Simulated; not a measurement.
Question: CdSiP$_{2}$ (chalcopyrite, space group No. 122) is relaxed with DFT-HSE06 with PAW potentials. What lattice parameters of the conventional cell result?

Answer: a = 5.693 Å, c = 10.487 Å.

Question: Give the free coordinates with the occupied sites.

Answer: In one choice of origin and axes:

| atom | site | symmetry | x | y | z |
|---|---|---|---|---|---|
| Cd | 4a | -4.. | 0.0000 | 0.0000 | 0.0000 |
| Si | 4b | -4.. | 0.0000 | 0.0000 | 0.5000 |
| P | 8d | .2. | 0.2500 | 0.2034 | 0.3750 |

Question: Is it a metal or does it have a gap at this level?

Answer: A gap of 2.02 eV, direct.

Space group I-42d (chalcopyrite). The HSE06 relaxation kept the symmetry of its start. The hybrid was solved on a coarse mesh, the path and, where they were found, the r²SCAN edge points; its band edges are the extreme levels among these. Scalar-relativistic: spin–orbit coupling is off unless named, which matters more the heavier the elements.

Potentials: the later of the program's two PAW sets.
